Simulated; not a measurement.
# A short bond in IrRu

```xyz
2
Lattice="2.7249 0.0000 0.0000 -1.3625 2.3598 0.0000 0.0000 0.0000 4.3307" Properties=species:S:1:pos:R:3 pbc="T T T"
Ru    1.3625    0.7866    0.0000
Ir    0.0000    0.0000    2.1653
```

The cell is Materials Project entry mp-974421, used as a structure alone.

Its shortest bond, of 2.677 Å between atom 1 (Ru) and the nearest image of atom 2 (Ir), is scaled by moving both atoms along it, with the cell held. The force apart is half the difference of the two atoms' forces along the bond; it holds the pull and push of their other neighbours too.

Level of theory: DFT with PBE, scalar-relativistic, in the program; a Γ-centred 13×13×7 k mesh, Fermi–Dirac smearing of 0.05 eV, no spin polarisation. LAPW: all electrons, basis error target 1 meV/atom; PAW: frozen-core files, cutoff 420 eV.

Energies are extrapolated to zero smearing and count from the unscaled cell; pressure is positive in compression; gaps take the mesh and a band path. No temperature or zero-point motion is included.

Spin–orbit coupling is left out, which matters for the heavy atoms.

```
bond (Å)  force apart (eV/Å)  P LAPW (GPa)  ΔE LAPW (eV/atom)  P PAW − LAPW (GPa)  ΔE PAW − LAPW (meV/atom)  force PAW − LAPW (eV/Å)
   2.677                0.00          5.07              0.000                0.07                       0.0                    0.000
   2.516                   ?          8.95              0.077                0.06                      -0.1                   -0.001
   2.355                4.60          21.0                  ?                0.04                      -0.4                   -0.005
   2.034               14.96          79.0              1.812               -0.01                      -2.4                   -0.014
```

Task: What belongs in the row "2.355", column "ΔE LAPW (eV/atom)"?

Result: 0.330.

Task: What belongs in the row "2.516", column "force apart (eV/Å)"?

Result: 1.93.

Task: How do the Löwdin populations by LAPW change from the unscaled cell to the last row, on the two atoms of the bond?

Result: Ru1 4d 7.21 → 7.25 electrons an atom. These are projections on the shells that the free atoms fill; 0.28 e a cell lies outside them at the start and 0.27 e at the end.

Run times: 8 timed runs behind this (inputs of 2 atoms) took 5.7 s to 7.1 min of wall time each (median 43 s), on one thread of Intel Xeon Platinum 8175M (Skylake/Cascade Lake). Launch command: `dft run input.yaml --threads 1 --pin off --max-ram 2048MiB --backend cpu --events-out ev --progress --plain --runs-dir out`. The hosts were shared, and the program was a development build.
